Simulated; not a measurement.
A starting guess for Sb2Se3:

```
CELL_PARAMETERS angstrom
      4.54004     0.00000     0.00000
     -2.27002     3.93179     0.00000
      0.00000     0.00000     7.07407
ATOMIC_POSITIONS crystal
  Sb 0.33333 0.66667 0.24670
  Sb 0.66667 0.33333 0.75330
  Se 0.00000 0.00000 0.00000
  Se 0.33333 0.66667 0.64700
  Se 0.66667 0.33333 0.35300
```

Question: What pressure and largest force component does DFT-PBEsol with PAW potentials find here?

Answer: 4.0 GPa and 0.93 eV/Å.

Question: Cell and atoms are relaxed under the start's symmetry. What changes?

Answer: The volume grows by 7.1 % and the energy changes by -229 meV/atom; space group P-3m1. Structure at the end of this first relaxation, on a coarse k-mesh:
```
CELL_PARAMETERS angstrom
      4.00097     0.00000     0.00000
     -2.00049     3.46495     0.00000
      0.00000     0.00000     9.75152
ATOMIC_POSITIONS crystal
  Sb 0.33333 0.66667 0.19055
  Sb 0.66667 0.33333 0.80945
  Se 0.00000 0.00000 0.00000
  Se 0.33333 0.66667 0.64964
  Se 0.66667 0.33333 0.35036
```

The cell is a constructed one: a structure type filled with these elements; neither database checked (COD, Materials Project) lists it. It is not the phase usual at ambient conditions (space group No. 62). The cell was relaxed with PBEsol (later HSE06) under the symmetry of its start; whether a distortion lowers the energy is not shown. Spin–orbit coupling is left out wherever it is not named.

Potentials: the later of the program's two PAW sets.
